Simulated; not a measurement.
BeCdS2:
```yaml
crystal:
  lattice:
    - [3.71808, 0.00000, 0.00000]
    - [-1.85904, 3.21995, 0.00000]
    - [0.00000, 0.00000, 6.35581]
  atoms:
    - { symbol: Cd, position: [0.33333, 0.66667, 0.02078] }
    - { symbol: S, position: [0.33333, 0.66667, 0.40979] }
    - { symbol: Be, position: [0.66667, 0.33333, 0.50771] }
    - { symbol: S, position: [0.66667, 0.33333, 0.83172] }
```

The unnamed program at the PBEsol level (PAW) gives a gap of 1.83 eV without spin–orbit coupling, maximum at Γ, minimum at Γ.

Problem. What happens when spin–orbit coupling is switched on?

Solution. The gap drops by 0.02 eV, to 1.81 eV; maximum on the Γ–A line, 2 % of the way from Γ, minimum at Γ.

Space group P3m1. The start of the workflow was typed in or built on a structure type; neither database checked (COD, Materials Project) lists it. Whether it is the stable phase at ambient conditions was not checked. Symmetry was held in the PBEsol relaxation; whether a distortion lowers the energy is not shown. The volume moved by 22 % from the start of the relaxation.

Potentials: the earlier of the program's two PAW sets. The files were generated under PBE; for other functionals the program regenerates the frozen cores, and for LDA and PBEsol the local potential too.
